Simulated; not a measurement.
In DFT-PBE with PAW potentials, LiNbO3 in the trigonal phase (R3c; Li on 6a, Nb on 6a, O on 18b) relaxes to a = 5.190 Å, c = 14.017 Å. Against the elements it lies at -2.56 eV/atom, with no fitted shifts.

It is gapped at this level: 3.54 eV (indirect). Gap from PBE with spin–orbit coupling: 3.50 eV. Electrons at the band edge weigh 0.64, 1.0, 8.6 mₑ (principal values).

An equation-of-state fit gives a bulk modulus of 97.9 GPa.

The PBE relaxation kept the symmetry of its start. No spin polarisation was allowed. The references are the lowest solids computed at this level, not always the standard phases (solids in place of the gases). Scalar-relativistic: spin–orbit coupling is off unless named, which matters more the heavier the elements.

Potentials: the earlier of the program's two PAW sets.
